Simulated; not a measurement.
Consider the following.

Te2Mo:
```cif
data_MoTe2
_chemical_formula_sum 'Mo1 Te2'
_space_group_name_H-M_alt 'P-3m1'
_space_group_IT_number 164
_space_group_name_Hall '-P 3 2"'
_cell_length_a 3.50871
_cell_length_b 3.50871
_cell_length_c 7.92641
_cell_angle_alpha 90.000
_cell_angle_beta 90.000
_cell_angle_gamma 120.000
loop_
_atom_site_label
_atom_site_type_symbol
_atom_site_symmetry_multiplicity
_atom_site_Wyckoff_symbol
_atom_site_fract_x
_atom_site_fract_y
_atom_site_fract_z
_atom_site_occupancy
Mo1 Mo 1 a 0.00000 0.00000 0.00000 1
Te1 Te 2 d 0.33333 0.66667 0.23469 1
```

This is the PBE-relaxed structure.

Task: All from plane-wave PAW PBE, unless another level is named. Predict the electronic character.

Result: metallic (no gap).

Task: Predict the density of states at the Fermi level.

Result: 0.26 states/eV per atom (mean over ±0.08 eV).

Task: Next, the formation energy from the elements (no fitted shifts)?

Result: -0.097 eV/atom.

The cell is a constructed one: a structure type filled with these elements; the Crystallography Open Database copy checked does not list it. It is not the phase usual at ambient conditions (space group No. 194). Symmetry was held in the PBE relaxation; whether a distortion lowers the energy is not shown. The run is not spin-polarised. A crystal of weakly bound layers computed without a dispersion correction: the cell and the soft elastic constants depend strongly on that. The references are the lowest solids computed at this level, not always the standard phases. Spin–orbit coupling is left out wherever it is not named.

Potentials: the later of the program's two PAW sets.
